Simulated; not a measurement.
LaN (zinc blende), relaxed with PBEsol (plane waves, PAW): a = b = c = 5.546 Å, α = β = γ = 90.00°.

```
Property                         Value
-------------------------------  -----
gap (eV)                          1.07
ΔH_f (eV/atom)                   -1.28
B₀ by P(V) fit (GPa)              91.8
electron conductivity mass (mₑ)   0.39
```

Problem. The same phase is relaxed and computed with PBE in the same code. What are the cell and these values now?

Solution. a = 5.6129 Å, b = 5.6129 Å, c = 5.6129 Å, α = 90.00°, β = 90.00°, γ = 90.00°.

- gap (eV): 1.17
- ΔH_f (eV/atom): -1.22
- B₀ by P(V) fit (GPa): 86.1
- electron conductivity mass (mₑ): 0.40

Typed or built starts, not in the databases checked: LaN, zinc blende. All cells were relaxed under the symmetry of their starts (and spin orders); stability against distortions was not tested throughout. Scalar-relativistic: spin–orbit coupling is off unless named, which matters more the heavier the elements.

Potentials: the later of the program's two PAW sets.

The program is a plane-wave DFT code.

Formation energies count from the lowest solids of the elements computed at the same level, not from gases.
